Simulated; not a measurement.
# Notes on CdPdF₆

```
F Cd Pd
1.0
     5.05946    0.00000    0.00000
    -2.52973    4.38162    0.00000
    -2.52973    1.46054    4.81858
F Cd Pd
6 1 1
Direct
  0.24800 0.08500 0.78700
  0.91500 0.37600 0.78700
  0.62400 0.75200 0.78700
  0.75200 0.91500 0.21300
  0.08500 0.62400 0.21300
  0.37600 0.24800 0.21300
  0.50000 0.50000 0.50000
  0.00000 0.00000 0.00000
```

Level: PBE, no spin polarisation; 420 eV; 6×6×6 Γ-centred mesh; fermi-dirac occupations (width 0.1 eV); the program, fixed geometry.

Problem. Which atom feels the largest force, and which way?

Solution. The largest is on F1 (and as large on other atoms): 0.92 eV/Å, components (0.54, -0.33, -0.67). It makes 151° with the line to a nearest neighbour, Pd8 at 1.88 Å, pointing away from it.

Problem. Is the cell too large or too small?

Solution. The pressure is 11.4 GPa (compression positive), so with the atoms held at these fractions the cell would first expand; the forces are large, so a full relaxation may end otherwise. The principal stresses 11.0, 11.0, 12.0 GPa differ, so its shape would change too.

Problem. Describe some of the short contacts.

Solution. F–Pd at 1.88 Å: least valence density 0.94 e/Å³ and ELF 0.22 there. F–Cd at 2.19 Å: least valence density 0.42 e/Å³ and ELF 0.09 there. These are pseudo-fields; inside the PAW spheres they differ from the all-electron ones.

Problem. Metal or insulator? Give the gap.

Solution. The gap is 2.01 eV, direct at the points sampled. A semilocal functional usually gives too small a gap.

Problem. How is the charge shared?

Solution. Bader charges in e: Cd +1.53, Pd +1.86, F -0.57. In the mean Pd gives up most and F takes most.

Problem. Which orbitals make up the band edges?

Solution. Within 0.7 eV of the edges, the states project mainly on F p (52 %) and Pd d (44 %) below the gap and on Pd d (49 %) and F p (44 %) above it.

Problem. What is the formation energy?

Solution. -1.59 eV an atom against the elements' usual phases (free molecules for gases, crystals otherwise, with no correction for O₂ or N₂), so it is bound against them; other compounds may still compete. Relaxing would lower it.

Origin: a known structure type with other elements, at an estimated volume, so it need not be a known compound.

Time and hardware: the run behind this (8 atoms in its input) took 86 s on one thread (processor not recorded). The program was a development build.
